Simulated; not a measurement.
A run. Input:

Input:
```yaml
crystal:
  lattice:
    - [-5.144486964, 5.144486964, 5.144486964]
    - [5.144486964, -5.144486964, 5.144486964]
    - [5.144486964, 5.144486964, -5.144486964]
  atoms:
    - { symbol: In, position: [0.2837710576, 0.5337710576, 0.75] }
    - { symbol: In, position: [0.7162289424, 0.4662289424, 0.25] }
    - { symbol: In, position: [0.2162289424, 0.9662289424, 0.25] }
    - { symbol: In, position: [0.7837710576, 0.0337710576, 0.75] }
    - { symbol: In, position: [0.75, 0.2837710576, 0.5337710576] }
    - { symbol: In, position: [0.25, 0.7162289424, 0.4662289424] }
    - { symbol: In, position: [0.25, 0.2162289424, 0.9662289424] }
    - { symbol: In, position: [0.75, 0.7837710576, 0.0337710576] }
    - { symbol: In, position: [0.5337710576, 0.75, 0.2837710576] }
    - { symbol: In, position: [0.4662289424, 0.25, 0.7162289424] }
    - { symbol: In, position: [0.9662289424, 0.25, 0.2162289424] }
    - { symbol: In, position: [0.0337710576, 0.75, 0.7837710576] }
    - { symbol: In, position: [0.0, 0.5, 0.0] }
    - { symbol: In, position: [0.0, 0.0, 0.5] }
    - { symbol: In, position: [0.5, 0.5, 0.5] }
    - { symbol: In, position: [0.5, 0.0, 0.0] }
    - { symbol: O, position: [0.5368508111, 0.7721321321, 0.5442529628] }
    - { symbol: O, position: [0.4631491889, 0.2278678679, 0.4557470372] }
    - { symbol: O, position: [0.7278791694, 0.9925978483, 0.9557470372] }
    - { symbol: O, position: [0.2721208306, 0.0074021517, 0.0442529628] }
    - { symbol: O, position: [0.9631491889, 0.5074021517, 0.2352813211] }
    - { symbol: O, position: [0.0368508111, 0.4925978483, 0.7647186789] }
    - { symbol: O, position: [0.7721208306, 0.7278678679, 0.2647186789] }
    - { symbol: O, position: [0.2278791694, 0.2721321321, 0.7352813211] }
    - { symbol: O, position: [0.5442529628, 0.5368508111, 0.7721321321] }
    - { symbol: O, position: [0.4557470372, 0.4631491889, 0.2278678679] }
    - { symbol: O, position: [0.9557470372, 0.7278791694, 0.9925978483] }
    - { symbol: O, position: [0.0442529628, 0.2721208306, 0.0074021517] }
    - { symbol: O, position: [0.2352813211, 0.9631491889, 0.5074021517] }
    - { symbol: O, position: [0.7647186789, 0.0368508111, 0.4925978483] }
    - { symbol: O, position: [0.2647186789, 0.7721208306, 0.7278678679] }
    - { symbol: O, position: [0.7352813211, 0.2278791694, 0.2721321321] }
    - { symbol: O, position: [0.7721321321, 0.5442529628, 0.5368508111] }
    - { symbol: O, position: [0.2278678679, 0.4557470372, 0.4631491889] }
    - { symbol: O, position: [0.9925978483, 0.9557470372, 0.7278791694] }
    - { symbol: O, position: [0.0074021517, 0.0442529628, 0.2721208306] }
    - { symbol: O, position: [0.5074021517, 0.2352813211, 0.9631491889] }
    - { symbol: O, position: [0.4925978483, 0.7647186789, 0.0368508111] }
    - { symbol: O, position: [0.7278678679, 0.2647186789, 0.7721208306] }
    - { symbol: O, position: [0.2721321321, 0.7352813211, 0.2278791694] }
kpoints:
  mp_grid: { grid: [4, 4, 4] }
  band_path:
    path:
      - [[0.0, 0.0, 0.0], [0.5, -0.5, 0.5], [0.0, 0.0, 0.5], [0.0, 0.0, 0.0], [0.25, 0.25, 0.25], [0.5, -0.5, 0.5]]  # Γ-H-N-Γ-P-H
      - [[0.25, 0.25, 0.25], [0.0, 0.0, 0.5]]  # P-N
      - [VBM, CBM]
    npoints: 10
basis: { xc_grid: 2 }
hamiltonian:
  xc: pbe
  pseudopotentials: { kind: paw }
scf:
  n_extra_bands: 40
  convergence: { dr2_threshold: 0.0000000001 }
  occupations: { method: fixed }
checkpoint: { write: static.run }
output:
  forces: true
  stress: true
  eigenvalues: true
  cutoff_correction: 700 eV
  dos:
    e_range: [-15.0, 12.0]
    de: 0.05
    nscf_kmesh: { grid: [6, 6, 6] }
    projected: { site_lists: { cell: [In, O] } }
```

Output (shortened):

```
Pseudopotential: In, paw, valence charge 13
Pseudopotential: O, paw, valence charge 6
Functional definition: PBE
Crystal: 40 atoms, lattice volume = 544.611 Å³
Basis set: ecut = 420 eV, 10641 PW (Γ), exchange–correlation on 120×120×120 points (8 copies of the dense FFT grid, shifted against one another)
Bands: 216, of which v1, the nominal top of the filled ones, is band 176 counted from 1 (175 counted from 0)
Symmetry: 24 space group operations
Space group: Ia-3 (ITA 206), of the structure as read, at distance tolerance 8.2e-5 Å
k-points: 8 of 64
SCF iter   1: F=—  HF=-103187.002259 eV  |F-HF|=—  |Δ(HF+E_count)|=         —  Δρ=1.49e-3  dr2=6.29e-3  ethr=1.77e-3  ⟨swp⟩=5.0  Hψ=5496  notcnv=0  defer=290
preconditioner: auto → Resta (q_TF=auto, 2.537 Å⁻¹)
SCF iter   2: F=—  HF=-103187.004343 eV  |F-HF|=—  |Δ(HF+E_count)|=   2.08e-3  Δρ=6.65e-4  dr2=8.02e-4  ethr=1.79e-6  ⟨swp⟩=2.0  Hψ=3421  notcnv=0  defer=299
SCF iter   3: F=—  HF=-103187.005735 eV  |F-HF|=—  |Δ(HF+E_count)|=   1.39e-3  Δρ=3.08e-4  dr2=2.50e-4  ethr=2.28e-7  ⟨swp⟩=2.1  Hψ=1971  notcnv=0  defer=292
SCF iter   4: F=—  HF=-103187.006192 eV  |F-HF|=—  |Δ(HF+E_count)|=   4.57e-4  Δρ=4.57e-5  dr2=1.26e-5  ethr=7.10e-8  ⟨swp⟩=2.0  Hψ=2855  notcnv=0  defer=281
SCF iter   5: F=—  HF=-103187.005162 eV  |F-HF|=—  |Δ(HF+E_count)|=   1.03e-3  Δρ=1.01e-5  dr2=7.78e-7  ethr=3.57e-9  ⟨swp⟩=2.0  Hψ=2830  notcnv=0  defer=281
SCF iter   6: F=—  HF=-103187.005163 eV  |F-HF|=—  |Δ(HF+E_count)|=   1.06e-6  Δρ=3.23e-6  dr2=7.07e-8  ethr=2.21e-10  ⟨swp⟩=2.0  Hψ=2785  notcnv=0  defer=281
SCF iter   7: F=—  HF=-103187.005163 eV  |F-HF|=—  |Δ(HF+E_count)|=   7.58e-8  Δρ=7.18e-7  dr2=2.54e-9  ethr=2.01e-11  ⟨swp⟩=2.0  Hψ=2855  notcnv=0  defer=281
SCF iter   8: F=—  HF=-103187.005163 eV  |F-HF|=—  |Δ(HF+E_count)|=   1.80e-9  Δρ=2.04e-7  dr2=2.64e-10  ethr=1.00e-12  ⟨swp⟩=2.0  Hψ=2520  notcnv=0  defer=281
SCF iter   9: F=-103187.005163 eV  HF=-103187.005163 eV  |F-HF|=0.00e0  |Δ(HF+E_count)|=  4.22e-10  Δρ=7.21e-8  dr2=2.31e-11  ethr=1.00e-12  ⟨swp⟩=12.1  Hψ=9021  notcnv=0
SCF 1 converged in 9 iterations: F = -103187.005163 eV  dr2 = 2.31e-11
NSCF: frozen V_eff on 18 k-points
NSCF: frozen V_eff on 18 k-points
NSCF: frozen V_eff on 18 k-points
NSCF: frozen V_eff on 18 k-points
NSCF: frozen V_eff on 12 k-points
NSCF: frozen V_eff on 2 k-points
NSCF: frozen V_eff on 10 k-points
NSCF: frozen V_eff on 7 k-points
NSCF: frozen V_eff on 15 k-points
NSCF: frozen V_eff on 4 k-points
NSCF: frozen V_eff on 73 k-points
NSCF: frozen V_eff on 18 k-points
SCF converged after 9 iterations
Free energy (F): -103187.005163 eV
Harris-Foulkes:  -103187.005163 eV  (|F-HF|=0.00e0)
Internal energy: -103187.005163 eV  (E = F + TS)
E sigma→0 (E₀):  -103187.005163 eV
Estimated correction to a cutoff of 700 eV: -0.209013 eV
Fermi energy:    8.058580 eV
--- Per-component energies (eV) ---
  E_band       = -190.918821
  E_kinetic    = 8108.992631
  E_local      = -25032.152002  (includes V_loc(G=0)·N_el)
  E_nonlocal   = 7091.644693
  E_hartree    = 9652.879815
  E_xc         = -5184.792395
  E_vxc        = -3814.901870  (∫ρ·V_xc dr)
  E_paw        = -70364.835357  (= ΣΔE_a)
  E_vpaw       = -5850.319700  (= ΣTr[D̂ρ^β])
  E_aug_tail   = 0.057781  (compensation charges beyond the density's cutoff)
  E_ewald      = -27458.800329
  E_smearing   =  0.000000  (= −TS)
  E_closure    =  0.000000  (closes the sum)
  Σ components = -103187.005163   (vs F -103187.005163, Δ=0.00e0)
  [band-id]    e_kinetic+e_local+e_nonlocal+2·e_hartree+e_vxc+e_vpaw+e_augmentation_tail = -190.918835   (vs E_band -190.918821, Δ=-1.39e-5)
--- Forces (eV/Å), atoms counted from 1 ---
  atom   1  In     0.00000000     0.00000000     0.00469898
  atom   2  In     0.00000000     0.00000000    -0.00469898
  atom   3  In     0.00000000     0.00000000    -0.00469898
  atom   4  In     0.00000000     0.00000000     0.00469898
  atom   5  In     0.00469898     0.00000000     0.00000000
  atom   6  In    -0.00469898     0.00000000     0.00000000
  atom   7  In    -0.00469898     0.00000000     0.00000000
  atom   8  In     0.00469898     0.00000000     0.00000000
  atom   9  In     0.00000000     0.00469898     0.00000000
  atom  10  In     0.00000000    -0.00469898     0.00000000
  atom  11  In     0.00000000    -0.00469898     0.00000000
  atom  12  In     0.00000000     0.00469898     0.00000000
  atom  13  In     0.00000000     0.00000000     0.00000000
  atom  14  In     0.00000000     0.00000000     0.00000000
  atom  15  In     0.00000000     0.00000000     0.00000000
  atom  16  In     0.00000000     0.00000000     0.00000000
  atom  17  O     -0.00369885     0.00007665     0.00222702
  atom  18  O      0.00369885    -0.00007665    -0.00222702
  atom  19  O      0.00369885    -0.00007665     0.00222702
  atom  20  O     -0.00369885     0.00007665    -0.00222702
  atom  21  O     -0.00369885    -0.00007665    -0.00222702
  atom  22  O      0.00369885     0.00007665     0.00222702
  atom  23  O      0.00369885     0.00007665    -0.00222702
  atom  24  O     -0.00369885    -0.00007665     0.00222702
  atom  25  O      0.00222702    -0.00369885     0.00007665
  atom  26  O     -0.00222702     0.00369885    -0.00007665
  atom  27  O      0.00222702     0.00369885    -0.00007665
  atom  28  O     -0.00222702    -0.00369885     0.00007665
  atom  29  O     -0.00222702    -0.00369885    -0.00007665
  atom  30  O      0.00222702     0.00369885     0.00007665
  atom  31  O     -0.00222702     0.00369885     0.00007665
  atom  32  O      0.00222702    -0.00369885    -0.00007665
  atom  33  O      0.00007665     0.00222702    -0.00369885
  atom  34  O     -0.00007665    -0.00222702     0.00369885
  atom  35  O     -0.00007665     0.00222702     0.00369885
  atom  36  O      0.00007665    -0.00222702    -0.00369885
  atom  37  O     -0.00007665    -0.00222702    -0.00369885
  atom  38  O      0.00007665     0.00222702     0.00369885
  atom  39  O      0.00007665    -0.00222702     0.00369885
  atom  40  O     -0.00007665     0.00222702    -0.00369885
  max |Σ_I F_I| component: 3.04e-18 eV/Å
--- Stress (GPa, compression-positive) ---
        0.001371       0.000000       0.000000
        0.000000       0.001371       0.000000
        0.000000       0.000000       0.001371
  P = ⅓ Tr σ = 0.0014 GPa (0.014 kbar)
--- Band table (eV; the first three rows and the last of 8) ---
  k-point 0: bands = ["-9.4203", "-8.8639", "-8.8639", "-8.7947", "-8.7947", "-8.7947", "-8.7476", "-8.7476", "-8.7476", "-8.7134", "-8.7134", "-8.7134", "-8.5070", "-8.5070", "-8.5070", "-8.4971", "-8.4971", "-8.4355", "-8.4355", "-8.4355", "-8.3742", …
  k-point 1: bands = ["-9.3557", "-8.9726", "-8.9060", "-8.8684", "-8.8409", "-8.8012", "-8.7492", "-8.7267", "-8.7076", "-8.7001", "-8.6667", "-8.6344", "-8.5310", "-8.5138", "-8.4926", "-8.4846", "-8.4695", "-8.4644", "-8.4289", "-8.4213", "-8.3861", …
  k-point 2: bands = ["-9.1844", "-9.1844", "-8.9239", "-8.9239", "-8.8457", "-8.8457", "-8.7090", "-8.7090", "-8.6707", "-8.6707", "-8.5948", "-8.5948", "-8.5697", "-8.5697", "-8.5115", "-8.5115", "-8.4490", "-8.4490", "-8.4331", "-8.4331", "-8.3605", …
  k-point 7: bands = ["-9.0230", "-9.0230", "-9.0230", "-8.9245", "-8.9245", "-8.9245", "-8.7957", "-8.7957", "-8.7957", "-8.7844", "-8.5295", "-8.5295", "-8.5099", "-8.5099", "-8.5076", "-8.5076", "-8.5076", "-8.4088", "-8.4088", "-8.4088", "-8.3016", …
```

Cost: around 15 core-minutes (rough) on shared cores.

The cell was relaxed with PBE under the symmetry of its start. Spin–orbit coupling is left out wherever it is not named.

Potentials: the later of the program's two PAW sets.

The program is a plane-wave DFT code.
